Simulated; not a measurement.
InF3:
```cif
data_F18In6
_chemical_formula_sum 'In6 F18'
_space_group_name_H-M_alt 'R-3c :H'
_space_group_IT_number 167
_space_group_name_Hall '-R 3 2"c'
_cell_length_a 5.30400
_cell_length_b 5.30400
_cell_length_c 14.59386
_cell_angle_alpha 90.000
_cell_angle_beta 90.000
_cell_angle_gamma 120.000
loop_
_atom_site_label
_atom_site_type_symbol
_atom_site_symmetry_multiplicity
_atom_site_Wyckoff_symbol
_atom_site_fract_x
_atom_site_fract_y
_atom_site_fract_z
_atom_site_occupancy
In1 In 6 b 0.00000 0.00000 0.00000 1
F1 F 18 e 0.36790 0.36790 0.25000 1
```
(The calculation used a cell of 8 atoms; values per cell refer to that cell.)

Relaxed at zero pressure with r²SCAN in a plane-wave PAW code.

**Question.** The volume is raised by 9 % and shape and atoms relax at that volume. What pressure results, and how do the axes share the change?

**Answer.** -0.9 GPa; a 5.1 %, b 5.1 %, c -1.2 %; the energy rises by 4 meV/atom.

**Question.** The gap sampled on the k-mesh is 5.13 eV before. And after?

**Answer.** 5.07 eV.

**Question.** Give the new structure.

**Answer.** 
Space group R-3c, hexagonal axes (No. 167); a = b = 5.572 Å, c = 14.412 Å, α = β = 90.00°, γ = 120.00°

```csv
atom,site,symmetry,x,y,z
In,6b,-3.,0.0000,0.0000,0.0000
F,18e,.2,0.5968,0.5968,0.2500
```

The origin here is shifted by c/2 from that of the first structure, so the two F coordinates can't be compared directly. The phase is kept; no other phase was compared at this pressure.

The first step of the workflow began from a Materials Project structure, measured or hypothetical; the Crystallography Open Database files this formula in space group No. 167, but the cells were not matched. Its standing as an ambient phase is unchecked. The r²SCAN relaxation kept the symmetry of its start; whether a distortion lowers the energy is not shown. Spin–orbit coupling is left out wherever it is not named.

Potentials: the later of the program's two PAW sets.
